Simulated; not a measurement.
# Stress against strain in ZrB₂

```xyz
3
Lattice="3.1650 0.0000 0.0000 -1.5825 2.7410 0.0000 0.0000 0.0000 3.5200" Properties=species:S:1:pos:R:3 pbc="T T T"
Zr    0.0000    0.0000    0.0000
B     0.0000    1.8273    1.7600
B     1.5825    0.9137    1.7600
```

Atom numbers follow the list: Zr1, B2, B3.

The cell comes from COD entry 1510856, which wasn't checked; take it as a given geometry.

Computed with an electronic-structure code, DFT, LDA, all-electron LAPW, scalar-relativistic.

Settings: a Γ-centred 13×13×10 k mesh, Fermi–Dirac smearing of 0.03 eV, basis error target 1 meV/atom, no spin polarisation.

The strain is applied along the Cartesian axes of the cell as listed (the other components stay zero). Fractional coordinates are held (clamped ions).

σ is the change of stress from the unstrained cell, whose pressure is -7.26 GPa (positive in compression); in σ tension is positive, so slopes are stress–strain coefficients at that pressure. In a metal the k mesh adds noise.

Only quantities that a quadratic follows smoothly over the whole series are listed; rougher ones are left out.

```tsv
εzz	σzz (GPa)	σxx (GPa)
-0.0200	-9.03	-2.52
0.0000	0.00	0.00
0.0100	4.21	1.09
0.0200	8.15	2.12
```

Question: Fit the series and read off the stiffness at zero strain.

Answer: Least-squares fits y = p0 + p1 x + p2 x² to the rows give σzz (GPa): p1 = 430, p2 = -1100; σxx (GPa): p1 = 116, p2 = -480. So C33 = 430 GPa and C13 = 116 GPa, for these axes.

Question: One run, at εzz = -0.0100, is withheld. Predict its row.

Answer: The fits give -4.40, -1.22; the run gave -4.44, -1.19.

Time and hardware: 5 timed runs behind this (inputs of 3 atoms) needed 22 to 33 s of wall time each (median 23 s), on one thread of Arm Neoverse V1 or Arm Neoverse V2. Launch command: `dft run input.yaml --threads 1 --pin off --max-ram 4096MiB --backend cpu --events-out ev --progress --plain --runs-dir out`. The hosts were shared, so the times are rough. The program was a development build.
